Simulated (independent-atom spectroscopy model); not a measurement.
# Electron backscattering and penetration of EuDy₂O₄

Material: EuDy₂O₄, density 8.659 g/cm³ (from a DFT-relaxed cell). Monte Carlo simulation with 6000 electron tracks, free-atom Dirac elastic cross sections and the Joy-Luo stopping power; no straggling, secondaries or channelling.

Input settings:

```yaml
task: "sem"
elements: ["Eu", "Dy", "O"]
counts: [1, 2, 4]
density: 8.659   # g/cm^3
beam_energy: [5, 15, 25]   # keV
tilt: 60   # deg
```

Beam tilt 60° from the normal.

```
beam (keV)  backscatter coefficient  mean exit energy / beam energy  depth holding 99 % of tracks (nm)  median deposition depth (nm)  radius holding 90 % of exits (nm)
         5                     0.55                            0.78                                120                            28                                 67
        15                     0.58                            0.82                                640                           170                                360
        25                     0.60                            0.81                               1400                           380                                810
```

Run: 0.77 s of CPU time on 1 thread of Intel(R) Xeon(R) Processor @ 2.60GHz (shared host), peak memory 0.87 GiB.
